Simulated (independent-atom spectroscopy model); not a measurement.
ErSe: neutron scattering length density

Material: ErSe, density 8.949 g/cm³ (from a DFT-relaxed cell). Calculated from tabulated bound coherent scattering lengths (real part) and cross sections, with absorption scaled as 1/v; nuclear scattering only. The compound holds a resonant absorber, so the scattering length and the 1/v rule are uncertain.

Wavelength 10 Å.

```
Scattering length density                                : 3.45 × 10⁻⁶ Å⁻²
Absorption coefficient                                   : 20.8 cm⁻¹
Incoherent coefficient                                   : 0.0311 cm⁻¹
N × coherent cross section (no crystal structure)        : 0.342 cm⁻¹
1/e length, absorption and incoherent                    : 0.481 mm
X-ray scattering length density at Cu Kα (rₑNΣf₁, Henke) : 56.6 × 10⁻⁶ Å⁻²
```
